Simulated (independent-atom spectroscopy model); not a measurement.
**Microprobe k-ratios of NbCr₂**

Material: NbCr₂, density 7.712 g/cm³ (from a cell in the Crystallography Open Database). Simulated microprobe data: single-scattering Monte Carlo (8000 tracks, Dirac elastic cross sections, Joy-Luo stopping), k-ratios against notional pure-element standards, absorption on the way out, no fluorescence or Coster-Kronig feeding. H to Be give no line.

Beam 25 keV at normal incidence, take-off angle 40°.

```tsv
line	mass share (%)	k-ratio	k / mass fraction	escaping fraction	mean depth (nm)
Nb Lα	47.2	0.418	0.89	0.60	530
Cr Kα	52.8	0.500	0.95	0.87	480
```

Run: 1.3 s of CPU time on 1 thread of Intel(R) Xeon(R) Processor @ 2.60GHz (shared host), peak memory 0.87 GiB. The time includes the standards where they had not yet been cached.
